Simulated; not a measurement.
## TaCu3Te4, first-principles data

TaCu$_{3}$Te$_{4}$:
```yaml
crystal:
  lattice:
    - [5.96106, 0.00000, 0.00000]
    - [0.00000, 5.96106, 0.00000]
    - [0.00000, 0.00000, 5.96106]
  atoms:
    - { symbol: Ta, position: [0.00000, 0.00000, 0.00000] }
    - { symbol: Cu, position: [0.00000, 0.50000, 0.00000] }
    - { symbol: Cu, position: [0.50000, 0.00000, 0.00000] }
    - { symbol: Cu, position: [0.00000, 0.00000, 0.50000] }
    - { symbol: Te, position: [0.25644, 0.74356, 0.74356] }
    - { symbol: Te, position: [0.74356, 0.74356, 0.25644] }
    - { symbol: Te, position: [0.74356, 0.25644, 0.74356] }
    - { symbol: Te, position: [0.25644, 0.25644, 0.25644] }
```

Space group P-43m (No. 215); conventional cell a = b = c = 5.9611 Å, α = β = γ = 90.00°.

Method: the unnamed program at the r²SCAN level (PAW). Geometry: relaxed at this level of theory. Other levels are named where they apply.

**Cell and energy**

- Volume per atom = 26.48 Å³
- Density = 6.91 g/cm³
- Formation energy from the elements (no fitted shifts) = -0.33 eV/atom

**Electronic structure**

Band gap: 1.32 eV (indirect)
Valence-band maximum: at R
Conduction-band minimum: at X (3 equivalent valleys)
Smallest direct gap on the standard path: 1.78 eV
Electron effective mass: 0.75, 0.75, 2.5 mₑ (principal values)
HSE06 gap on the r²SCAN cell: 1.79 eV
Gap with spin–orbit coupling: 1.21 eV

**Mechanics**

Bulk modulus (Birch–Murnaghan fit): 34.1 GPa
Pressure derivative B′: 5.1

**Charges**

- Bader charges: Ta +1.38, Cu +0.15, Te -0.46 e

The workflow started from a Materials Project entry (that database holds measured and hypothetical structures alike); the Crystallography Open Database copy checked does not list it. Whether it is the stable phase at ambient conditions was not checked. The r²SCAN relaxation kept the symmetry of its start; its stability against distortions is not shown here. No spin polarisation was allowed. The references are the lowest solids computed at this level, not always the standard phases. Scalar-relativistic: spin–orbit coupling is off unless named, which matters more the heavier the elements.

Potentials: the later of the program's two PAW sets.
